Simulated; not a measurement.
## NbRu: stiffness from a series of strains

```
CELL_PARAMETERS angstrom
3.18400 0.00000 0.00000
0.00000 3.18400 0.00000
0.00000 0.00000 3.18400
ATOMIC_POSITIONS crystal
Nb 0.00000 0.00000 0.00000
Ru 0.50000 0.50000 0.50000
```

Atom numbers follow the list: Nb1, Ru2.

The cell comes from COD entry 1523398, which wasn't checked; take it as a given geometry.

Spin polarisation is left out, and whether a magnetic state lies lower isn't shown here.

All numbers below come from an electronic-structure code, DFT, PBEsol, all-electron LAPW, scalar-relativistic.

Settings: a Γ-centred 11×11×11 k mesh, Fermi–Dirac smearing of 0.03 eV, basis error target 0.25 meV/atom, no spin polarisation.

The strain is applied along the Cartesian axes of the cell as listed (γ is the engineering shear, twice εxy = εyz = εzx). Fractional coordinates are held (clamped ions).

σ is the change of stress from the unstrained cell, whose pressure is -9.95 GPa (positive in compression); in σ tension is positive, so slopes are stress–strain coefficients at that pressure. In a metal the k mesh adds noise.

Only quantities that a quadratic follows smoothly over the whole series are listed; rougher ones are left out.

| γ | σxy (GPa) |
| --- | --- |
| -0.0200 | -1.34 |
| 0.0000 | 0.00 |
| 0.0100 | 0.61 |
| 0.0200 | 1.08 |

(1) Fit the series and read off the stiffness at zero strain.

(2) One run, at γ = -0.0100, is withheld. Predict its row.

## Answers

(1) Least-squares fits y = p0 + p1 x + p2 x² to the rows give σxy (GPa): p1 = 60.8, p2 = -360. So C44 (clamped ions) = 61 GPa.

(2) The fits give -0.63; the run gave -0.67.

Run times: 5 timed runs behind this (inputs of 2 atoms) needed 19 to 70 s of wall time each (median 66 s), on one thread of Arm Neoverse V1 or Intel Xeon 6975P-C (Granite Rapids). Launch command: `dft run input.yaml --threads 1 --pin off --max-ram 3072MiB --backend cpu --events-out ev --progress --plain --runs-dir out`. The hosts were shared, and the program was a development build.
